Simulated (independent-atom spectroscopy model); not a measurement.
k-ratios are calculated against notional pure-element standards by Monte Carlo with 8000 tracks; absorption is included, secondary fluorescence is not, and H to Be give no line.

Problem. At 20 keV and take-off angle 40° a compound of density 6.687 g/cm³ gives the k-ratios Tl Mα 0.382, Cr Kα 0.130, Se Lα 0.278. It holds only these elements. What is its simplest formula?

Solution. The composition follows by iterating the matrix correction: TlCrSe₂, with mass fractions Tl 49.3 %, Cr 12.6 %, Se 38.1 %. The matrix corrections, mass fraction over k-ratio, are Tl 1.29, Cr 0.97, Se 1.37; the escaping fractions of the generated X-rays are Tl 0.57, Cr 0.86, Se 0.44.

Run: 0.64 s of CPU time on 1 thread of Intel(R) Xeon(R) Processor @ 2.60GHz (shared host), peak memory 0.87 GiB. The time includes the standards where they had not yet been cached.
